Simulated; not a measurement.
Li₃Al₂:
```xyz
5
Lattice="2.2251 1.2846 4.7169 -2.2251 1.2846 4.7169 0.0000 -2.5693 4.7169" Properties=species:S:1:pos:R:3 pbc="T T T"
Li     0.0000     0.0000     8.4443
Li     0.0000     0.0000     5.7063
Li     0.0000     0.0000     0.0000
Al     0.0000     0.0000     2.7755
Al     0.0000     0.0000    11.3751
```

Relaxed with r²SCAN. Special points in fractions of this cell's reciprocal vectors: Γ (0.000, 0.000, 0.000); T (0.500, 0.500, 0.500); H2 (0.784, 0.216, 0.500); H0 (0.500, -0.216, 0.216); L (0.500, 0.000, 0.000); S0 (0.358, -0.358, 0.000); S2 (0.642, 0.000, 0.358); F (0.500, 0.000, 0.500).

Q: List the band energies nearest the Fermi level at these points for plane-wave PAW r²SCAN.

A: In eV from the Fermi level; about four levels below and three above (degenerate sets whole), none deeper than 8.9 eV; points with the same levels are listed once.

```
k                     below                above
--  -----------------------  -------------------
Γ         -8.37 -1.74 -0.82  0.48 0.48 1.85 1.85
T               -7.95 -4.55  0.25 0.25 1.24 1.24
H2  -5.06 -3.25 -2.50 -0.42       2.10 4.32 4.42
L   -6.43 -5.35 -1.84 -1.12       1.02 1.06 1.26
S0  -5.32 -3.35 -1.68 -1.42       2.97 3.11 4.41
F   -4.86 -2.36 -1.94 -1.68       0.94 5.14 5.52
```

Space group R-3m. The workflow started from a Materials Project entry (that database holds measured and hypothetical structures alike); the Crystallography Open Database copy checked does not list it. With Li and Al taken as one species the atoms lie near the sites of a body-centred cubic lattice, slightly stretched along the threefold axis. Its standing as an ambient phase is unchecked. Symmetry was held in the r²SCAN relaxation; its stability against distortions is not shown here.

Potentials: the later of the program's two PAW sets.
